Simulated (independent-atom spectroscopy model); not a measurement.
**BaPr₂NiO₅: calculated X-ray and electron spectroscopy data**

Density 6.93 g/cm³ (from a cell in the Crystallography Open Database); formula mass 558 g/mol; mass fractions Ba 24.6 %, Pr 50.5 %, Ni 10.5 %, O 14.3 %.

**Electron backscattering and penetration.** Simulated by single-scattering Monte Carlo in a thick homogeneous target (6000 tracks per energy, so values carry statistical noise): Dirac partial-wave elastic cross sections of free atoms and continuous slowing down by the Joy-Luo formula, without straggling or secondary electrons. Tracks are followed down to 3 % of the beam energy or 100 eV, whichever is larger.

Beam tilt 45° from the normal.

```tsv
beam (keV)	backscatter coefficient	mean exit energy / beam energy	depth holding 99 % of tracks (nm)	median deposition depth (nm)	radius holding 90 % of exits (nm)
2	0.42	0.71	38	9.6	22
7	0.46	0.75	230	64	140
25	0.48	0.77	1800	500	1100
```

**Microprobe k-ratios.** Simulated microprobe data: single-scattering Monte Carlo (8000 tracks, Dirac elastic cross sections, Joy-Luo stopping), k-ratios against notional pure-element standards, absorption on the way out, no fluorescence or Coster-Kronig feeding. H to Be give no line. Absorption of lines under 1 keV comes from tables that are poor there, so their k-ratios are uncertain by tens of per cent; lines near an edge of the matrix are ill-defined too.

Beam 20 keV at normal incidence, take-off angle 40°.

```tsv
line	mass share (%)	k-ratio	k / mass fraction	escaping fraction	mean depth (nm)
Ba Lα	24.6	0.224	0.91	0.89	360
Pr Lα	50.5	0.475	0.94	0.92	350
Ni Kα	10.5	0.106	1.01	0.89	320
O Kα	14.3	0.0950	0.66	0.27	440
```

Cost: two timed runs behind this (inputs of 9 atoms) took 1.1 s of wall time each, on one thread of Intel Xeon at 2.6 GHz (Ice Lake). The hosts were shared with other jobs, which can slow a run.
